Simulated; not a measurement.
SiGeC$_{2}$ (P-4m2), relaxed with PBEsol (plane waves, PAW): a = 3.1560 Å, b = 3.1560 Å, c = 4.4531 Å, α = 90.00°, β = 90.00°, γ = 90.00°.

```
Item                  Result
--------------------  ------
gap (eV)                1.38
ΔH_f (eV/atom)          0.06
B₀ by P(V) fit (GPa)     204
K_Hill (GPa)             204
G_Hill (GPa)             167
Θ_D (K)                  879
```

Problem. The same phase is relaxed and computed with r²SCAN in the same code. What are the cell and these values now?

Solution. a = b = 3.156 Å, c = 4.456 Å, α = β = γ = 90.00°.

gap (eV): 1.80
ΔH_f (eV/atom): 0.04
B₀ by P(V) fit (GPa): 209
K_Hill (GPa): 209
G_Hill (GPa): 180
Θ_D (K): 913

Typed or built starts, not in the databases checked: SiGeC2, P-4m2 (Si on 1a, C on 2g, Ge on 1c). All cells were relaxed under the symmetry of their starts (and spin orders); stability against distortions was not tested throughout. Spin–orbit coupling is left out wherever it is not named.

Potentials: the earlier of the program's two PAW sets. The files were generated under PBE; for other functionals the program regenerates the frozen cores, and for LDA and PBEsol the local potential too.

The program is a plane-wave DFT code.

Formation energies count from the lowest solids of the elements computed at the same level, not from gases.
